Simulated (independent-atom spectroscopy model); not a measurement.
# Ion backscattering of Lu₅Si₃C

Material: Lu₅Si₃C, density 8.796 g/cm³ (from a DFT-relaxed cell). Calculated for a thin film: kinematic factor at the mean atomic weight, Rutherford cross section in the laboratory frame with L'Ecuyer screening, area = atoms × cross section. Energy loss, isotope splitting and nuclear resonances are left out, resolution is ideal, and atoms about as light as the ion give no peak.

Conditions: 1 MeV ⁴He ions, scattering angle 120°.

| energy (keV) | assignment | relative intensity | kinematic factor | cross section (b/sr) |
| --- | --- | --- | --- | --- |
| 352 | C | 0.13 | 0.3518 | 0.290 |
| 650 | Si | 2.3 | 0.6500 | 1.76 |
| 934 | Lu | 100.0 | 0.9337 | 45.1 |
